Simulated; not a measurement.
Here is the system:

NbO2:
```
NbO2
1.0
   -4.86052     4.86052     3.02162
    4.86052    -4.86052     3.02162
    4.86052     4.86052    -3.02162
Nb O
8 16
Direct
  0.10553   0.33698   0.74485
  0.11068   0.35553   0.26855
  0.59213   0.36068   0.25515
  0.08698   0.84213   0.73145
  0.64447   0.91302   0.75515
  0.63932   0.89447   0.23145
  0.15787   0.88932   0.24485
  0.66302   0.40787   0.76855
  0.00613   0.24950   0.97318
  0.78295   0.25613   0.25664
  0.27631   0.03295   0.02682
  0.99950   0.52631   0.74336
  0.74387   0.00050   0.52682
  0.96705   0.99387   0.24336
  0.47369   0.21705   0.47318
  0.75050   0.72369   0.75664
  0.28604   0.53144   0.54796
  0.48808   0.53604   0.25460
  0.98348   0.73808   0.45204
  0.28144   0.23348   0.74540
  0.46396   0.71856   0.95204
  0.26192   0.71396   0.24540
  0.76652   0.51192   0.04796
  0.46856   0.01652   0.75460
```

This is the PBE-relaxed structure.

Q: All from the unnamed program at the PBE level (PAW), unless another level is named. Predict the band gap.

A: 0.25 eV (indirect).

Q: And the formation energy from the elements (no fitted shifts)?

A: -2.52 eV/atom.

Q: Predict the smallest direct gap on the standard path.

A: 0.53 eV.

Q: Predict the valence-band maximum.

A: at N.

Q: And the conduction-band minimum?

A: at Γ.

Space group I4_1/a. The first step of the workflow began from a Materials Project structure, measured or hypothetical; the Crystallography Open Database files this formula in space group No. 88, but the cells were not matched. Its standing as an ambient phase is unchecked. The cell was relaxed with PBE under the symmetry of its start; its stability against distortions is not shown here. The run is not spin-polarised. The references are the lowest solids computed at this level, not always the standard phases (solids in place of the gases). Scalar-relativistic: spin–orbit coupling is off unless named, which matters more the heavier the elements.

Potentials: the later of the program's two PAW sets.
